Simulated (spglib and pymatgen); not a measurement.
```cif
data_O16Zr8
_chemical_formula_sum 'Zr8 O16'
_space_group_name_H-M_alt 'Pbca'
_space_group_IT_number 61
_space_group_name_Hall '-P 2ac 2ab'
_cell_length_a 5.09813
_cell_length_b 10.09309
_cell_length_c 5.27144
_cell_angle_alpha 90.000
_cell_angle_beta 90.000
_cell_angle_gamma 90.000
loop_
_atom_site_label
_atom_site_type_symbol
_atom_site_symmetry_multiplicity
_atom_site_Wyckoff_symbol
_atom_site_fract_x
_atom_site_fract_y
_atom_site_fract_z
_atom_site_occupancy
Zr1 Zr 8 c 0.25305 0.11555 0.03410 1
O1 O 8 c 0.12781 0.21008 0.37471 1
O2 O 8 c 0.49746 0.47759 0.23877 1
```

How many optical modes are there at Γ, of which symmetry, and which show in IR and Raman spectra?

Point group mmm, 24 atoms in the primitive cell, 72 modes. Γ = 9Ag + 9B1g + 9B2g + 9B3g + 9Au + 9B1u + 9B2u + 9B3u. Acoustic: B1u + B2u + B3u. IR active: 8B1u + 8B2u + 8B3u. Raman active: 9Ag + 9B1g + 9B2g + 9B3g. Silent: 9Au. (Labels as in phonopy's character tables, standard setting.)

Can this crystal be polar, piezoelectric or chiral, and how many independent tensor components has it?


- Point group: mmm
- Centre of inversion: yes
- Chiral (Sohncke) group: no
- Spontaneous polarisation: forbidden
- Dielectric tensor: 3 independent; non-zero ε11, ε22, ε33
- Piezoelectric tensor: all zero
- Elastic tensor: 9 independent; non-zero C11, C12, C13, C22, C23, C33, C44, C55, C66

(Cartesian frame: a along x, b in the xy plane; Voigt indices.)

The structure is the DFT-relaxed one (GGA, GGA+U or r2SCAN) of Materials Project entry mp-1190186. By spglib and pymatgen, symprec 0.01 Å.
